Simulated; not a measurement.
**How far is this Te₂As from the hull?**

Computed with DFT PBE, scalar-relativistic, plane waves, PAW. All cells share a 420 eV cutoff and Γ-centred k meshes spaced about 0.3 Å⁻¹ or finer (0.25 for metals, 2π included). No spin polarisation.

Energies over the elements count from the elements' standard structures at the same level, with no fitted energy shifts.

These are static total energies at zero pressure. No dispersion correction is applied, so the spacing and binding between layers, chains or molecules are poorly described (Te2As C2/m, Te3As2 C2/m). These runs have no spin–orbit coupling, which can matter for Te. The reference forms of As and Te are held partly by dispersion forces, which this level lacks.

The competitors are the elements and 2 reference phases of this chemical system (from databases or known types: Te3As2, TeAs2), relaxed at the same level; other known phases may be missing.

The candidate was reached from: a cell proposed by chemical analogy.

```cif
data_structure
_symmetry_space_group_name_H-M 'C2/m'
_symmetry_Int_Tables_number 12
_cell_length_a 11.5626
_cell_length_b 4.1793
_cell_length_c 9.3130
_cell_angle_alpha 90.000
_cell_angle_beta 125.754
_cell_angle_gamma 90.000
_cell_volume 365.22
loop_
_atom_site_label
_atom_site_type_symbol
_atom_site_symmetry_multiplicity
_atom_site_Wyckoff_symbol
_atom_site_fract_x
_atom_site_fract_y
_atom_site_fract_z
_atom_site_occupancy
Te1 Te 4 i 0.07434 0.50000 0.42308 1
Te2 Te 4 i 0.31059 0.00000 0.87023 1
As1 As 4 i 0.06994 0.00000 0.84639 1
```

The lowest competing mixture at this composition:

```tsv
phase	space group	source	share of atoms	ΔE_f (eV/atom)
Te	-	element	0.1667	0.000
Te3As2	C2/m (No. 12)	COD	0.8333	-0.016
```

**Question.** What are the hull's energy here, the candidate's formation energy and its margin?

**Answer.** The hull lies at -0.013 eV/atom, the weighted sum of the last column. The candidate has 0.047 eV/atom, which is 60 meV/atom above it. The candidate matches no cell in the subsets of the Crystallography Open Database and the Materials Project at hand. It is metastable at best. Phonons aren't part of this comparison. It holds Te–Te pairs (shortest 2.81 Å).
